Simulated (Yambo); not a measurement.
**Bethe-Salpeter results for BN monolayer**

```
BN
1.0
    2.50786     0.00000     0.00000
   -1.25393     2.17187     0.00000
    0.00000     0.00000    13.00000
B N
1 1
Direct
  0.66667   0.33333   0.00000
  0.33333   0.66667   0.00000
```

The layer was cut from Materials Project entry mp-984 and relaxed with PBE+D3(BJ) in a cell 13.0 Å high, with the Coulomb interaction truncated along z.

BSE in Yambo on norm-conserving PBE (Quantum ESPRESSO, 84 Ry, without SOC) bands: 30×30×1 mesh, 2 valence and 3 conduction bands, static screening with 17 bands and a 4 Ry block, scissor 2.56 eV, Tamm-Dancoff, stochastic integration of W near q = 0; field along x.

```
state  energy (eV)  states within 2 meV  relative strength   class  main transitions
-----  -----------  -------------------  -----------------  ------  ----------------
1             5.18                    2               1.00  strong   VB → CB (100 %)
2             6.06                    2               0.24  strong   VB → CB (100 %)
3             6.14                    1             < 0.01    dark   VB → CB (100 %)
4             6.20                    1             < 0.01    dark   VB → CB (100 %)
5             6.32                    2               0.04  strong   VB → CB (100 %)
6             6.48                    1             < 0.01    dark   VB → CB (100 %)
7             6.54                    2               0.01    weak   VB → CB (100 %)
8             6.62                    1             < 0.01    dark   VB → CB (100 %)
```

These are vertical excitations (zero momentum); the indirect quasiparticle gap, about 6.43 eV, is smaller than the direct one (7.26 eV on the GW mesh). The direct quasiparticle gap on this mesh is 7.26 eV; counted from there, state 1 is bound by 2.08 eV. Convergence with the mesh was not shown.

Spin singlets only. Strengths are relative to the strongest of the lowest states of this run; strong means a line over 3 % of the spectrum's maximum, dark under 0.03 %. Absolute energies carry the error of the G0W0 scissor, whose convergence isn't established.
